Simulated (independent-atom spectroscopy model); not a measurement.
GdCuPb: ion backscattering

Material: GdCuPb, density 10.29 g/cm³ (from a DFT-relaxed cell). Simulated ion backscattering from a thin film (Rutherford cross sections with L'Ecuyer screening, mean atomic weights, no energy loss or resonances); ideal resolution, and atoms about as light as the ion give no peak.

Conditions: 2 MeV ⁴He ions, scattering angle 165°.

```tsv
energy (keV)	assignment	relative intensity	kinematic factor	cross section (b/sr)
1561	Cu	12.6	0.7804	1.11
1809	Gd	61.2	0.9047	5.42
1854	Pb	100.0	0.9269	8.85
```

Q: How do the shares of the listed intensity compare with the atomic fractions?

A: Pb: 57.5 % of the intensity, 33.3 % of the atoms; Gd: 35.2 % of the intensity, 33.3 % of the atoms; Cu: 7.2 % of the intensity, 33.3 % of the atoms. The Rutherford cross section grows roughly as Z².
